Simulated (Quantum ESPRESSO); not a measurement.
Electric field gradients in Li₃SbS₄ (changed cell)

```yaml
crystal:
  lattice:
    - [6.16206, 0.00000, 0.00000]
    - [0.00000, 6.16206, 0.00000]
    - [0.00000, 0.00000, 6.16206]
  atoms:
    - { symbol: Li, position: [0.00000, 0.00000, 0.50000] }
    - { symbol: Li, position: [0.50000, 0.00000, 0.00000] }
    - { symbol: Li, position: [0.00000, 0.50000, 0.00000] }
    - { symbol: Sb, position: [0.00000, 0.00000, 0.00000] }
    - { symbol: S, position: [0.22409, 0.22409, 0.22409] }
    - { symbol: S, position: [0.22409, 0.77591, 0.77591] }
    - { symbol: S, position: [0.77591, 0.77591, 0.22409] }
    - { symbol: S, position: [0.77591, 0.22409, 0.77591] }
```
The cell was made here from a computed Materials Project entry: S5 and its equivalents moved by 0.04 Å along (0.58, 0.58, 0.58), space group kept. The parent is Li3SbS4 in P-43m; whether this form has been observed was not checked. Stability against distortions was not tested.

Convention: |Vzz| is the largest principal value, η_Q = (Vxx − Vyy)/Vzz, |C_Q| = |eQVzz/h|. Cores are frozen. Against all-electron runs on small test molecules, this scheme's |Vzz| missed by −3 % on S. Static lattice: thermal averaging is not included.

Quadrupole moments taken as inputs (sizes, barn, from the tables of PySCF and pymatgen): ⁷Li 0.0401, ¹²¹Sb 0.543, ³³S 0.0678.

Problem. What do the calculations give at each independent site (field gradients by a PBE PAW density (pw.x of a modified build of Quantum ESPRESSO, JTH datasets) with the all-electron reconstruction of Petrilli and co-workers, 20 Ha, k-mesh 4×4×4 through Γ)?

Solution. 
```csv
site,site symmetry,Vzz (10²¹ V/m²),η_Q,∣C_Q∣ (MHz)
"Li (atoms 1, 2, 3)",-42m,under 0.2,–,under 0.19 (⁷Li)
Sb (atom 4),-43m,0,–,0 (¹²¹Sb)
"S (atoms 5, 6, 7, 8)",3m,19.55,0.00,32.0 (³³S)
```
